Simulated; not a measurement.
Crystals of one structure type (CsCl type) and one family of elements, relaxed and computed with DFT-r²SCAN with PAW potentials.

```
crystal  V (Å³/atom)  B₀ by P(V) fit (GPa)
-------  -----------  --------------------
RbCl           30.41                  20.6
CsCl           35.49                  18.3
CsBr           40.41                     ?
CsI            49.01                  12.1
```

Problem. Fit a straight line to ln B₀ against ln V and predict the withheld value.

Solution. Least squares on the 3 shown rows: ln B₀ = -1.14 × ln V + (6.941), with a scatter of 2 %. For CsBr this gives 15.2. The run itself gave 15.4, within the scatter.

Not the usual ambient phase: RbCl, CsCl type. All cells were relaxed under the symmetry of their starts (and spin orders); stability against distortions was not tested throughout. Spin–orbit coupling is left out wherever it is not named.

Potentials: the later of the program's two PAW sets.
